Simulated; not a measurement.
**TiP: relaxation**

Launch command:

```bash
dft run input.yaml --threads 2 --pin off --max-ram 2560MiB --backend cpu --events-out ev --progress --plain --runs-dir out
```

The input file (plane waves):

```yaml
crystal:
  lattice:
    - [0.0, 3.28020633, 0.0]
    - [3.28020633, 0.0, 0.0]
    - [1.64010367, 1.64010367, -5.6133458]
  atoms:
    - { symbol: Ti, position: [0.0, 0.0, 0.0] }
    - { symbol: Ti, position: [0.75, 0.25, 0.5] }
    - { symbol: P, position: [0.5, 0.5, 0.0] }
    - { symbol: P, position: [0.25, 0.75, 0.5] }
  symmetry: { tolerance: 0.0003 }
kpoints:
  mp_grid: { grid: [8, 8, 8], shift: [0, 0, 0] }
magnetization:
  spin_polarized: false
scf:
  occupations: { method: gaussian, width: 0.2735 }
  lower_state_search: "off"
hamiltonian:
  pseudopotentials: { kind: paw }
  xc: r2scan
basis:
  ecutwfc: 500
  fft_grid_basis: typed
relax:
  max_steps: 60
  cell: { p_target: 0.0 }
output:
  forces: true
  stress: true
  eigenvalues: true
  bader: true
  populations: true
  elf: true
  write_potential: true
  volumetric_format: npy
  dos:
    e_range: [-12, 8]
    de: 0.05
    projected: { site_lists: { P: [P], Ti: [Ti] } }
checkpoint:
  read: saved_state
```

Origin of the cell: a known structure type with other elements, at an estimated volume, so it need not be a known compound.

The saved state is a converged single point of the same cell.

Steps («new basis» is an SCF on plane waves selected anew at the same cell):

```json
{"step": "1", "ΔF (meV/atom)": "0.0", "max force component (eV/Å)": "0.000", "P (GPa)": "14.68", "volume (Å³)": "60.40", "SCF iterations": "7", "step was": "accepted"}
{"step": "2", "ΔF (meV/atom)": "-88.4", "max force component (eV/Å)": "0.000", "P (GPa)": "4.63", "volume (Å³)": "61.75", "SCF iterations": "8", "step was": "accepted"}
{"step": "3", "ΔF (meV/atom)": "-99.5", "max force component (eV/Å)": "0.000", "P (GPa)": "0.80", "volume (Å³)": "62.59", "SCF iterations": "7", "step was": "accepted"}
{"step": "4", "ΔF (meV/atom)": "-100.6", "max force component (eV/Å)": "0.000", "P (GPa)": "0.36", "volume (Å³)": "62.20", "SCF iterations": "6", "step was": "accepted"}
{"step": "5", "ΔF (meV/atom)": "-100.6", "max force component (eV/Å)": "0.000", "P (GPa)": "-0.10", "volume (Å³)": "62.42", "SCF iterations": "4", "step was": "accepted"}
{"step": "6", "ΔF (meV/atom)": "-100.6", "max force component (eV/Å)": "0.000", "P (GPa)": "0.00", "volume (Å³)": "62.35", "SCF iterations": "5", "step was": "accepted"}
{"step": "7", "ΔF (meV/atom)": "-100.8", "max force component (eV/Å)": "0.000", "P (GPa)": "0.00", "volume (Å³)": "62.35", "SCF iterations": "7", "step was": "new basis"}
```

Step 1, with forces in eV/Å:

```xyz
4
Lattice="0.000 3.280 0.000 3.280 0.000 0.000 1.640 1.640 -5.613" Properties=species:S:1:pos:R:3:forces:R:3 pbc="T T T" step=1
Ti    0.000    0.000    0.000    0.000    0.000    0.000
Ti    1.640    3.280   -2.807    0.000    0.000    0.000
P     1.640    1.640    0.000    0.000    0.000    0.000
P     3.280    1.640   -2.807    0.000    0.000    0.000
```

Step 2, with forces in eV/Å:

```xyz
4
Lattice="0.000 3.381 0.000 3.381 0.000 0.000 1.690 1.690 -5.402" Properties=species:S:1:pos:R:3:forces:R:3 pbc="T T T" step=2
Ti    0.000    0.000    0.000    0.000    0.000    0.000
Ti    1.690    3.381   -2.701    0.000    0.000    0.000
P     1.690    1.690    0.000    0.000    0.000    0.000
P     3.381    1.690   -2.701    0.000    0.000    0.000
```

Step 3, with forces in eV/Å:

```xyz
4
Lattice="0.000 3.425 0.000 3.425 0.000 0.000 1.713 1.713 -5.336" Properties=species:S:1:pos:R:3:forces:R:3 pbc="T T T" step=3
Ti    0.000    0.000    0.000    0.000    0.000    0.000
Ti    1.713    3.425   -2.668    0.000    0.000    0.000
P     1.713    1.713    0.000    0.000    0.000    0.000
P     3.425    1.713   -2.668    0.000    0.000    0.000
```

Step 4, with forces in eV/Å:

```xyz
4
Lattice="0.000 3.439 0.000 3.439 0.000 0.000 1.720 1.720 -5.258" Properties=species:S:1:pos:R:3:forces:R:3 pbc="T T T" step=4
Ti    0.000    0.000    0.000    0.000    0.000    0.000
Ti    1.720    3.439   -2.629    0.000    0.000    0.000
P     1.720    1.720    0.000    0.000    0.000    0.000
P     3.439    1.720   -2.629    0.000    0.000    0.000
```

Step 7, with forces in eV/Å:

```xyz
4
Lattice="0.000 3.443 0.000 3.443 0.000 0.000 1.721 1.721 -5.261" Properties=species:S:1:pos:R:3:forces:R:3 pbc="T T T" step=7
Ti    0.000    0.000    0.000    0.000    0.000    0.000
Ti    1.721    3.443   -2.630    0.000    0.000    0.000
P     1.721    1.721    0.000    0.000    0.000    0.000
P     3.443    1.721   -2.630    0.000    0.000    0.000
```

```yaml
Free_energy_lowered_by: 100.8 meV/atom
Volume_change: 3.23 %
Final_pressure: 0.00 GPa
Relaxation_steps_listed: 7
```

Caveats: no moments, though an odd count or open d shells may carry them; the relaxation held the start's symmetry, so the end may be a saddle point; wide smearing.

The run took 33 s of wall time on 2 CPU thread(s) of a shared host, from a saved density.
